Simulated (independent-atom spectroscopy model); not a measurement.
Eu₃Ga₅: electron backscattering and penetration

Material: Eu₃Ga₅, density 6.912 g/cm³ (from a cell in the Crystallography Open Database). Monte Carlo simulation with 6000 electron tracks, free-atom Dirac elastic cross sections and the Joy-Luo stopping power; no straggling, secondaries or channelling.

Input settings:

```yaml
task: "sem"
elements: ["Eu", "Ga"]
counts: [3, 5]
density: 6.912   # g/cm^3
beam_energy: [5, 15, 50]   # keV
tilt: 70   # deg
```

Beam tilt 70° from the normal.

```
beam (keV)  backscatter coefficient  mean exit energy / beam energy  depth holding 99 % of tracks (nm)  median deposition depth (nm)  radius holding 90 % of exits (nm)
         5                     0.61                            0.80                                140                            32                                 81
        15                     0.65                            0.84                                750                           190                                430
        50                     0.65                            0.85                               5400                          1400                               2900
```

Run: 1.5 s of CPU time on 1 thread of Intel(R) Xeon(R) Processor @ 2.60GHz (shared host), peak memory 0.87 GiB.
